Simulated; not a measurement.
CdTe (P6_3mc) from a database of computed structures, relaxed with r2SCAN, was run under altered settings. All numbers are computed, without spin polarisation but where a row says otherwise.

```
Cd Te
1.0
     4.63409    0.00000    0.00000
    -2.31704    4.01324    0.00000
     0.00000    0.00000    7.59630
Cd Te
2 2
Cartesian
  0.0000 2.6755 0.0020
  2.3170 1.3377 3.8002
  0.0000 2.6755 2.8466
  2.3170 1.3377 6.6447
```

The base run's other keys:
```yaml
kpoints:
  mp_grid: { grid: [6, 6, 2] }
hamiltonian:
  xc: pbe
scf:
  occupations: { method: fixed }
  n_extra_bands: 5
```

It takes 7 iterations with 2779 plane waves at 420 eV and 14 k points, and leaves a mean stress of +0.96 GPa. The gap over this mesh is 0.697 eV. It ran on 4 threads of Arm Neoverse N1, with other jobs on the host.

Outcomes, with energy and stress as changes against the base:
```csv
setting,outcome,ΔF (meV/atom),Δ mean stress (GPa),gap on the mesh (eV),iterations,wall time
scf.occupations: methfessel_paxton 0.001,converged,0.0,0.00,0.697,7,3.4 s
"kpoints.mp_grid.grid: [8, 8, 1]",converged,-41,-0.19,0.713,7,2.5 s
"kpoints.mp_grid.shift: [0.5, 0.5, 0.5]","converged, warned",-1.1,+0.04,2.102,7,2.9 s
hamiltonian.xc: lda,converged,–,-3.73,0.438,7,3.2 s
scf.occupations: fermi_dirac 0.5,converged,-40,+0.53,0.712,6,3.2 s
"kpoints.mp_grid.shift: [0, 0, 0.5]",converged,+0.3,+0.06,1.780,7,1.9 s
accuracy: low,converged,0.0,0.00,0.697,7,3.3 s
"kpoints.mp_grid.grid: [3, 3, 3]",converged,+58,+0.44,0.676,7,1.8 s
basis.ecutwfc: 600,converged,-1.6,0.00,0.698,7,4.4 s
basis.xc_grid: 3,converged,0.0,0.00,0.697,7,3.4 s
scf.n_extra_bands: 1,converged,0.0,0.00,0.697,7,3 s
"kpoints.mp_grid.grid: [1, 1, 8]",converged,+2621,+15.38,0.324,8,1.5 s
```
A dash marks a value that wasn't obtained or can't be compared. Stress is positive in compression. The base took 3.3 s.

- kpoints.mp_grid.shift: [0.5, 0.5, 0.5]. The free energy moves by -1.1 meV an atom, the mean stress by +0.04 GPa and the gap on the mesh by +1.405 eV (to 2.102). The mesh breaks the crystal's symmetry, so the stress, and any force that symmetry no longer fixes, lose it too. The gap changes mostly because other points are sampled; a mesh that misses a band edge overestimates it. Warned: symmetry narrowed by mesh.
- hamiltonian.xc: lda. The mean stress moves by -3.73 GPa and the gap on the mesh by -0.259 eV (to 0.438). It's another functional on the same cell, so totals aren't comparable.
- kpoints.mp_grid.shift: [0, 0, 0.5]. The free energy moves by +0.3 meV an atom, the mean stress by +0.06 GPa and the gap on the mesh by +1.082 eV (to 1.780). The gap changes mostly because other points are sampled; a mesh that misses a band edge overestimates it.
- kpoints.mp_grid.grid: [1, 1, 8]. The free energy moves by +2621 meV an atom, the mean stress by +15.38 GPa and the gap on the mesh by -0.373 eV (to 0.324). The mesh is too coarse.

Within 1 meV an atom, 0.1 GPa and 0.005 eV of the base stay: scf.occupations: methfessel_paxton 0.001; accuracy: low; basis.xc_grid: 3; scf.n_extra_bands: 1.

Spin-orbit coupling is left out, which matters wherever the heavy atoms make up the band edges.
